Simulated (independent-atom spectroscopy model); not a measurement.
## X-ray reflectivity of Zr / Si₃N₄ / MoSe₂ / TaN / InP

Model calculation of the specular X-ray reflectivity by Parratt recursion with Névot-Croce roughness and Henke factors; no beam divergence or background; θ is the grazing angle of incidence, not 2θ. Photon energy 8047.8 eV; layers from the top.

| layer | density (g/cm³) | thickness (nm) | roughness of its top (nm) |
| --- | --- | --- | --- |
| Zr | 6.01 | 8.33 | 0.7 |
| Si₃N₄ | 2.74 | 28.4 | 0.97 |
| MoSe₂ | 6.76 | 2.08 | 0.69 |
| TaN | 13.84 | 1.65 | 0.55 |
| InP | 4.81 | substrate | 0.55 |

(θ (°), log₁₀ R): (0.070, -0.01), (0.090, -0.01), (0.110, -0.02), (0.130, -0.02), (0.150, -0.03), (0.170, -0.03), (0.190, -0.04), (0.210, -0.05), (0.230, -0.06), (0.250, -0.09), (0.270, -0.21), (0.290, -0.10), (0.310, -0.27), (0.330, -0.98), (0.350, -0.28), (0.370, -0.31), (0.390, -0.61), (0.410, -2.32), (0.430, -0.89), (0.450, -0.64), (0.470, -0.75), (0.490, -1.24), (0.510, -2.30), (0.530, -1.38), (0.550, -1.15), (0.570, -1.28), (0.590, -1.68), (0.610, -1.91), (0.630, -1.62), (0.650, -1.54), (0.670, -1.74), (0.690, -2.21), (0.710, -2.16), (0.730, -1.80), (0.750, -1.71), (0.770, -1.90), (0.790, -2.45), (0.810, -2.88), (0.830, -2.21), (0.850, -1.98), (0.870, -2.05), (0.890, -2.41), (0.910, -3.21), (0.930, -2.87), (0.950, -2.43), (0.970, -2.37), (0.990, -2.57), (1.010, -3.09), (1.030, -3.29), (1.050, -2.88), (1.070, -2.74), (1.090, -2.89), (1.110, -3.29), (1.130, -3.45), (1.150, -3.11), (1.170, -2.97), (1.190, -3.09), (1.210, -3.50), (1.230, -3.80), (1.250, -3.34)

The reflectivity stays below one half from 0.37° on. Away from its ends the grid shows 11 minima deeper than 0.02 in log₁₀ R, and log₁₀ R is -3.3 at 1.25°.
